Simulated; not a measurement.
NbIr:
```xyz
2
Lattice="2.8720 0.0000 0.0000 0.0000 2.8720 0.0000 0.0000 0.0000 3.8932" Properties=species:S:1:pos:R:3 pbc="T T T"
Nb     1.4360     1.4360     1.9466
Ir     0.0000     0.0000     0.0000
```

This is the PBE-relaxed structure.

Problem. All from the unnamed program at the PBE level (PAW), unless another level is named. Estimate the density of states at the Fermi level.

Solution. 0.81 states/eV per atom (mean over ±0.08 eV).

Problem. And the formation energy from the elements (no fitted shifts)?

Solution. -0.54 eV/atom.

Space group P4/mmm (L1₀ or tetragonal B2). The workflow started from a Materials Project entry (that database holds measured and hypothetical structures alike); the Crystallography Open Database files this formula in space group No. 123, but the cells were not matched. Whether it is the stable phase at ambient conditions was not checked. Symmetry was held in the PBE relaxation; whether a distortion lowers the energy is not shown. No spin polarisation was allowed. The references are the lowest solids computed at this level, not always the standard phases. Spin–orbit coupling is left out wherever it is not named.

Potentials: the later of the program's two PAW sets.
